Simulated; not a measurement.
The cell below belongs to a search over invented structures; it isn't taken from experiment.

Input and command of a plane-wave DFT calculation:

```yaml
crystal:
  lattice:
    - [5.23164755, 0.0, 0.0]
    - [-2.61582377, 4.53073968, 0.0]
    - [0.0, 0.0, 7.51326446]
  atoms:
    - { symbol: Te, position: [0.33333333, 0.66666667, 0.0] }
    - { symbol: Te, position: [0.66666667, 0.33333333, 0.0] }
    - { symbol: Te, position: [0.0, 0.0, 0.5] }
    - { symbol: W, position: [0.33333333, 0.66666667, 0.5] }
    - { symbol: W, position: [0.66666667, 0.33333333, 0.5] }
    - { symbol: S, position: [0.0, 0.0, 0.0] }
basis:
  ecutwfc: 420
kpoints:
  mp_grid: { grid: [6, 6, 2] }
hamiltonian:
  xc: pbe
scf:
  occupations: { method: gaussian, width: 0.1 }
  lower_state_search: "off"
output:
  forces: true
  stress: true
  eigenvalues: true
relax:
  adjacent_minimum: "off"
  f_tol: 0.04
  max_steps: 70
  cell: { stress_tol: 0.4 }
```

```bash
dft run input.yaml --threads 1 --pin off --max-ram 2560MiB --backend cpu --events-out ev --progress --plain --runs-dir out
```

Processor: Arm Neoverse V2, 1 thread, on a host shared with other jobs.

Q: How long does it run, and how much memory does it take?

A: About 69 s, peak memory 0.46 GiB. It solves 50 bands at 14 k points (after reduction by symmetry) with about 2521 plane waves (on the last cell), in 60 SCF iterations over 9 ionic steps.
